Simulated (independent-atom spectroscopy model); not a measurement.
**X-ray reflectivity of La₂O₃ / NbN / GaAs**

Model calculation of the specular X-ray reflectivity by Parratt recursion with Névot-Croce roughness and Henke factors; no beam divergence or background; θ is the grazing angle of incidence, not 2θ. Photon energy 8047.8 eV; layers from the top.

```
layer  density (g/cm³)  thickness (nm)  roughness of its top (nm)
La₂O₃             6.19            43.2                        0.7
  NbN             7.81            9.77                          1
 GaAs             5.32       substrate                        0.2
```

| θ (°) | log₁₀ R |
| --- | --- |
| 0.07 | -0.03 |
| 0.09 | -0.04 |
| 0.11 | -0.05 |
| 0.13 | -0.05 |
| 0.15 | -0.07 |
| 0.17 | -0.08 |
| 0.19 | -0.09 |
| 0.21 | -0.10 |
| 0.23 | -0.12 |
| 0.25 | -0.15 |
| 0.27 | -0.18 |
| 0.29 | -0.23 |
| 0.31 | -0.31 |
| 0.33 | -0.47 |
| 0.35 | -0.67 |
| 0.37 | -0.96 |
| 0.39 | -0.97 |
| 0.41 | -1.34 |
| 0.43 | -1.39 |
| 0.45 | -1.29 |
| 0.47 | -1.78 |
| 0.49 | -1.80 |
| 0.51 | -1.62 |
| 0.53 | -1.93 |
| 0.55 | -2.17 |
| 0.57 | -2.02 |
| 0.59 | -2.15 |
| 0.61 | -2.31 |
| 0.63 | -2.24 |
| 0.65 | -2.42 |
| 0.67 | -2.71 |
| 0.69 | -2.43 |
| 0.71 | -2.37 |
| 0.73 | -2.78 |
| 0.75 | -3.16 |
| 0.77 | -2.60 |
| 0.79 | -2.55 |
| 0.81 | -3.03 |
| 0.83 | -3.47 |
| 0.85 | -2.85 |
| 0.87 | -2.81 |
| 0.89 | -3.26 |
| 0.91 | -3.58 |
| 0.93 | -3.12 |
| 0.95 | -3.14 |
| 0.97 | -3.57 |
| 0.99 | -3.58 |
| 1.01 | -3.30 |
| 1.03 | -3.46 |
| 1.05 | -4.02 |
| 1.07 | -3.63 |
| 1.09 | -3.37 |
| 1.11 | -3.62 |
| 1.13 | -4.59 |
| 1.15 | -3.81 |
| 1.17 | -3.48 |
| 1.19 | -3.70 |
| 1.21 | -4.84 |
| 1.23 | -4.09 |
| 1.25 | -3.67 |

The reflectivity stays below one half from 0.31° on. Away from its ends the grid shows 12 minima deeper than 0.02 in log₁₀ R, and log₁₀ R is -3.7 at 1.25°.
